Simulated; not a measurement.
**From formation energies to a reaction energy: SnF**

Theory: DFT PBE, scalar-relativistic, plane waves, PAW. All cells share a 420 eV cutoff and Γ-centred k meshes spaced at most about 0.3 Å⁻¹ (about 0.25 or finer for metals, 2π included). No spin polarisation.

Formation energies are uncorrected and refer to the elements' standard structures at the same level (F₂ as a molecule). The references include grey tin.

Temperature and zero-point effects are left out. In SnF P4/mmm an odd number of electrons in the primitive cell allows no gap without spin; a larger cell or a magnetic state could open one.

A trial structure of SnF (reached from: YbSn type (P4/mmm); relaxed: space group P4/mmm (No. 123), a = 3.010 Å, c = 4.005 Å) has a formation energy of -1.168 eV/atom. At its composition the lowest mixture among the elements and 4 reference phases computed alike (others may be missing) consists of these:

```
            phase             source  ΔE_f (eV/atom)
       Sn (solid)            element           0.000
SnF2 (P2_12_12_1)  Materials Project          -2.265
```

Question: Write the balanced decomposition and find its energy per atom, per formula unit and per mole of formula units.

Answer: Balancing Sn and F gives 2 SnF → Sn + SnF2. The left side holds 4 atoms, and the products take 1/4 (Sn) and 3/4 (SnF2) of them. The mixture therefore lies at 1/4 × (0.000) + 3/4 × (-2.265) = -1.699 eV/atom. The reaction energy is -1.699 − (-1.168) = -0.531 eV/atom. Times 2 atoms that is -1.062 eV per SnF, and times 96.485 it is -102 kJ per mole of SnF. Decomposition is downhill, so the trial structure is unstable against this mixture.
